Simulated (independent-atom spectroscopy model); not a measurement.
**P₂O₅: X-ray fluorescence**

Material: P₂O₅, density 2.706 g/cm³ (from a cell in the Crystallography Open Database). Calculated with the Sherman equation for a thick sample under monochromatic light: primary fluorescence only, ideal detector. Only a fixed set of main lines is modelled (Kα, Kβ; from Sc Lℓ, Lη, Lα, Lβ1-4,6,15, Lγ1-3; from Gd Mα and Mβ, which are rough), and Siegbahn partners within 80 eV are merged at their weighted mean. Lines under 1 keV or 0.3 % are left out.

Input settings:

```yaml
task: "xrf"
elements: ["P", "O"]
counts: [2, 5]
density: 2.706   # g/cm^3
photon_energy: 20.216   # keV
incidence_angle: 45   # deg
take_off_angle: 45   # deg
```

Conditions: 20.216 keV photons, incidence 45°, take-off 45° from the surface.

```
energy (keV)  assignment  relative intensity  depth (μm)
       2.010     P Kα1,2               100.0         5.0
       2.136     P Kβ1,3                 5.3         6.0
```

The depth is the 1/e sampling depth of each line in this geometry.

No peak is listed for O: its lines are not excited, lie outside the range or fall under the cut.
